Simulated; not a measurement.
A starting guess for TaSi:

```
CELL_PARAMETERS angstrom
      3.48499     0.00000     0.00000
     -1.74250     3.01809     0.00000
      0.00000     0.00000     3.40118
ATOMIC_POSITIONS crystal
  Ta 0.00000 0.00000 0.00000
  Si 0.66667 0.33333 0.50000
```

Q: What pressure does PBE (plane waves, PAW) find here?

A: -5.6 GPa.

Q: Cell and atoms are relaxed under the start's symmetry. What changes?

A: The volume shrinks by 10.2 % and the energy changes by -225 meV/atom; space group P-6m2. Structure at the end of this first relaxation, on a coarse k-mesh:
```
CELL_PARAMETERS angstrom
      3.03452     0.00000     0.00000
     -1.51726     2.62797     0.00000
      0.00000     0.00000     4.02814
ATOMIC_POSITIONS crystal
  Ta 0.00000 0.00000 0.00000
  Si 0.66667 0.33333 0.50000
```

A made-up cell: these elements were put on the sites of a structure type; neither database checked (COD, Materials Project) lists it. Whether it is the stable phase at ambient conditions was not checked. The cell was relaxed with PBE under the symmetry of its start; whether a distortion lowers the energy is not shown. No spin polarisation was allowed. Scalar-relativistic: spin–orbit coupling is off unless named, which matters more the heavier the elements.

Potentials: the later of the program's two PAW sets.
